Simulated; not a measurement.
# Property card for Co

Co:
```
Co
1.0
    2.42773     0.00000     0.00000
   -1.21386     2.10248     0.00000
    0.00000     0.00000     7.86356
Co
4
Direct
  0.00000   0.00000   0.00000
  0.00000   0.00000   0.50000
  0.33333   0.66667   0.25000
  0.66667   0.33333   0.75000
```
The run started spin-polarised and ended ferromagnetic.

Space group P6_3/mmc (No. 194), dhcp (α-La type); conventional cell a = b = 2.428 Å, c = 7.864 Å, α = β = 90.00°, γ = 120.00°.

Method: LDA in a plane-wave PAW code. Structure relaxed to zero pressure with the same functional. Other levels are named where they apply.

**Cell and energy**

```json
{
 "volume_per_atom": "10.03 Å³",
 "density": "9.75 g/cm³"
}
```

**Electronic structure**

```json
{
  "electronic_character": "metallic (no gap)",
  "Density of states at the Fermi level": "0.86 states/eV per atom (mean over ±0.08 eV)"
}
```

**Magnetism**

```json
{
 "magnetic_order": "ferromagnetic",
 "net_moment": "1.53 μB per atom"
}
```

**Mechanics**

```json
{
 "Bulk modulus (Birch–Murnaghan fit)": "271 GPa",
 "Pressure derivative B′": "4.8"
}
```

The first step of the workflow began from a Materials Project structure, measured or hypothetical. Its sites differ from those of the usual phase in this space group: another stacking or structure type. The LDA relaxation kept the symmetry of its start; its stability against distortions is not shown here. Magnetic state: ferromagnetic, chosen from 5 collinear starts compared on coarse meshes (ties went to the first, and starts can fall back to one state), not a proven ground state. Axis ratios of metals converge slowly with the k-mesh, so a and c are less sure than the volume.

Potentials: the later of the program's two PAW sets.
